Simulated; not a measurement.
ZrB₂ (P6/mmm), relaxed and computed with several functionals (plane waves, PAW). Much of their spread follows the volume that each gives.

```tsv
functional	V (Å³/atom)	highest Γ mode, no LO–TO term (cm⁻¹)
r²SCAN	10.28	776
LDA	9.88	795
PBEsol	10.08	786
PBE	10.28	?
```

### Question
Fit a straight line to ln ω against ln V and predict the withheld value.

### Answer
Least squares on the 3 shown rows: ln ω = -0.61 × ln V + (8.076), with a scatter of 0 %. For PBE this gives 776. The run itself gave 766, well outside the scatter: PBE and r²SCAN give the same volume here but different frequencies, so volume alone does not set the mode.

All cells were relaxed under the symmetry of their starts (and spin orders); stability against distortions was not tested throughout. Rows with no word on spin ran without spin polarisation. Scalar-relativistic: spin–orbit coupling is off unless named, which matters more the heavier the elements.

Potentials: the later of the program's two PAW sets.

The program is a plane-wave DFT code.
